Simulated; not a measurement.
TiSe$_{2}$ (CdI2 type, P-3m1), DFT-LDA with PAW potentials, all energies at zero smearing, with the estimated change up to a 700 eV cutoff added, with one set of potentials and settings (totals compare only within such a set). Cell of 3 atoms (2 Se, 1 Ti): -13220.306 eV.

```
element              reference phase  E (eV/atom)
-------  ---------------------------  -----------
Se       P3_121, 3 atoms in the cell   -5383.2604
Ti       P6/mmm, 3 atoms in the cell   -2450.3259
```

Formation energy per atom, worked out: (-13220.306 − 2×(-5383.2604) − 1×(-2450.3259))/3 = -1.153 eV/atom (-111 kJ per mol of atoms), at 0 K, without zero-point energy or fitted corrections.

Symmetry was held in the LDA relaxation; of distortions, only those at the zone centre were tested. No spin polarisation was allowed. A crystal of weakly bound layers computed without a dispersion correction: the cell and the soft elastic constants depend strongly on that. The references are the lowest solids computed at this level, not always the standard phases.

Potentials: the later of the program's two PAW sets.
